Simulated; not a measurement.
The cell whose phonons are given is a generated cell of ZnAu: the first start was made by placing the elements on the sites of a structure type, and the end was not matched to a known phase here, so it may be hypothetical. Known forms of ZnAu include space group No. 221.

Phonons of a relaxed structure of ZnAu by density-functional perturbation theory (low response-accuracy setting, no LO–TO term) at Γ and zone-boundary points with q components 0 or ½ of the primitive reciprocal vectors. Level of theory: PBEsol (plane waves to 420 eV, PAW, scalar-relativistic). Γ-centred k-mesh 16×16×16, Fermi–Dirac smearing 0.05 eV. The values are rounded to 5 cm⁻¹; in metals and narrow-gap cells they move by 10 % and more with mesh and smearing.

```xyz
2
Lattice="0.0000 2.5917 2.5917 2.5917 0.0000 2.5917 2.5917 2.5917 0.0000" Properties=species:S:1:pos:R:3 pbc="T T T"
Au     0.0000     0.0000     0.0000
Zn     2.5917     2.5917     2.5917
```

Space group Fm-3m (No. 225), rock salt type.

```tsv
q	wavenumbers (cm⁻¹; i marks imaginary)
Γ	0 (×3), 170 (×3)
L (½, 0, 0)	75 (×2), 95, 160 (×2), 180
X (½, ½, 0)	65i, 40i (×2), 175 (×2), 190
```

### Question
What do these wavenumbers say about the structure?

### Answer
It is dynamically unstable: imaginary modes at X (½, ½, 0) (65i cm⁻¹).

### Question
The atoms are displaced along the most unstable mode at X (½, ½, 0) (largest move 0.15 Å) and cell and atoms are relaxed. What results?

### Answer
The pattern moves Au by 0.85, Zn by 1.00 (largest amplitude of each element, relative to the largest of all) and lowers the symmetry to P4/nmm (No. 129) in a cell of 4 atoms. On relaxation it does not go back: it reaches P4/nmm (No. 129), AFLOW prototype AB_tP4_129_c_c (B11, as in TiCu), 0.16 eV/atom below the parent; volume -9.5 %.

ZnAu is taken in the tetragonal space group P4/nmm, origin choice 1 (No. 129), Pearson symbol tP4. Conventional cell: a = b = 3.4046 Å, c = 5.4389 Å, α = β = γ = 90.00°. Au on 2c is coordinated by 5 Zn at 2.631–2.658 Å and 1 Zn at 2.808 Å and 4 Au at 2.937 Å and 4 Au at 3.405 Å. Zn on 2c is surrounded by 5 Au at 2.631–2.658 Å and 1 Au at 2.808 Å and 4 Zn at 2.840 Å. (Neighbours: up to the widest gap in distance over summed covalent radii, below 1.35, at either atom.)

No spin polarisation in the result.
